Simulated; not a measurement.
Relaxed-ion elastic tensor of BeAg (CsCl type, space group No. 221) in GPa (Voigt order), the unnamed program at the r²SCAN level (PAW); density 7.71 g/cm³, 12.59 Å³ per atom.

```csv
,1,2,3,4,5,6
1,171,107,107,0.0,0.0,0.0
2,107,171,107,0.0,0.0,0.0
3,107,107,171,0.0,0.0,0.0
4,0.0,0.0,0.0,78.9,0.0,0.0
5,0.0,0.0,0.0,0.0,78.9,0.0
6,0.0,0.0,0.0,0.0,0.0,78.9
```

Q: Is the crystal mechanically stable?

A: Yes: the smallest eigenvalue of C is 64.3 GPa.

Q: Work out the Voigt, Reuss and Hill averages.

A: K_V = 128, K_R = 128, K_H = 128; G_V = 60.2, G_R = 49.9, G_H = 55.1 GPa.

Q: Give Young's modulus, Poisson's ratio, Pugh's ratio and the universal anisotropy index.

A: E = 9KG/(3K + G) = 145 GPa; ν = 0.31; K/G = 2.33 (ductile by the Pugh limit of 1.75); A_U = 5G_V/G_R + K_V/K_R − 6 = 1.03.

Q: Estimate the sound speeds and the Debye temperature.

A: v_l = √((K + 4G/3)/ρ) = 5120 m/s, v_t = √(G/ρ) = 2670 m/s, mean 2990 m/s; Θ = (h/k)(3n/4πV)^(1/3) v_m = 383 K.

Q: Give the Zener ratio and Young's modulus along [100], [110] and [111].

A: A = 2C44/(C11 − C12) = 2.45; 1/E = S11 − 2(S11 − S12 − S44/2)Γ with Γ = 0, 1/4, 1/3 gives 89.1, 151, 196 GPa.

Space group Pm-3m (CsCl type). The start of the workflow was typed in or built on a structure type; neither database checked (COD, Materials Project) lists it. Whether it is the stable phase at ambient conditions was not checked. The cell was relaxed with r²SCAN under the symmetry of its start; whether a distortion lowers the energy is not shown. No spin polarisation was allowed. Its formation energy is positive at this level, so the cell may be metastable or incomplete. As this level gives no gap, shear constants depend on the k-mesh and smearing (Fermi–Dirac, 0.1 eV here).

Potentials: the earlier of the program's two PAW sets. The files were generated under PBE; for other functionals the program regenerates the frozen cores, and for LDA and PBEsol the local potential too.
